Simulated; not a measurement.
**Reading a calculation: FrBr (CsCl-type structure)**

Method: r²SCAN, scalar-relativistic; no spin polarisation; PAW, 600 eV, Γ-centred 6×6×6 mesh, 0.05 eV Gaussian smearing. The datasets are the program's generated set soft_2.

The start was a prototype's sites filled with these elements, not a measured cell.

The relaxed structure (symmetry read at 0.01 Å). The structure is cubic, space group Pm-3m (No. 221). Conventional cell: a = 4.408 Å, b = 4.408 Å, c = 4.408 Å, α = 90.00°, β = 90.00°, γ = 90.00°. Fr (site symmetry m-3m) is surrounded by 8 Br at 3.82 Å. Around Br (site symmetry m-3m) lie 8 Fr at 3.82 Å. (Shells end 15 % past the nearest neighbour.)

Question: Should it be a metal or an insulator?

Answer: Formal charges Fr⁺, Br⁻ balance and leave closed shells on every ion, so a band insulator is expected, and the gap is 4.58 eV.

Question: What kind of gap is it?

Answer: It is direct, 4.58 eV. Within 0.6 eV of the edges the projected states are 98 % Br 4p at the top of the valence band and 75 % Fr 7s at the bottom of the conduction band. The lowest excitation takes an electron from Br back to Fr, as in ionic insulators.

Question: How ionic is it?

Answer: Bader charges against formal ones: Fr +0.84 (+1), Br −0.84 (−1). The cations give up 84 % of the formal charge; Bader charges stay under formal ones because the anions' density reaches into the cations' basins, though a share this high marks a strongly ionic bond.

Question: How stiff is it, in energy terms?

Answer: B0·V0 = 15.1 GPa × 42.85 Å³ = 4.03 eV/atom sets the scale: near the minimum ΔE ≈ ½ B0 V0 x², with x = V/V0 − 1, and a pressure of 0.15 GPa squeezes the volume by about 1 %. At the ends of the curve: x = −4.1 % predicts 3.3 meV/atom and the run gives 3.6; x = +6.9 % predicts 9.7 meV/atom and the run gives 8.4. The curve is steeper than the parabola on the compressed side and flatter on the expanded side: the bulk modulus rises with pressure.

Question: Which Debye temperature follows from the elastic moduli?

Answer: K = 15.1 GPa and G = 9.0 GPa (Hill). With a density of 5.872 g/cm³ (mean mass 151.5 u, 42.83 Å³/atom), K = 15.12 and G = 8.96 GPa from the unrounded constants, v_l = √((K + 4G/3)/ρ) = 2150 m/s and v_t = √(G/ρ) = 1240 m/s. The mean [(1/v_l³ + 2/v_t³)/3]^(−1/3) is 1370 m/s, and θ_D = (ħ/k_B)(6π²/V)^(1/3) v_m ≈ 117 K, with V the volume an atom.

All results together:

```
Volume                                                : 42.83 Å³/atom
Band gap                                              : 4.58 eV
Smallest direct gap                                   : 4.58 eV
Bader charges                                         : Fr 0.84; Br -0.84 e
Formation energy from the elements (0 K, uncorrected) : -1.97 eV/atom
Bulk modulus (Birch–Murnaghan)                        : 15.1 GPa
Pressure derivative B0′                               : 5.3
Shear modulus (Hill)                                  : 9.0 GPa
Young's modulus                                       : 22 GPa
Poisson's ratio                                       : 0.25
Elastically stable                                    : yes
```

Semilocal functionals underestimate band gaps, commonly by a third or more. These numbers lack spin–orbit coupling.

Wall times with 2 atoms in the input, where recorded: r2SCAN single point (6 runs), 3.3 to 11 s each; r2SCAN elastic-constant run, 29 s. They ran on 2 threads (processor not recorded). Each time covers all that its run computed. The program was a development build.
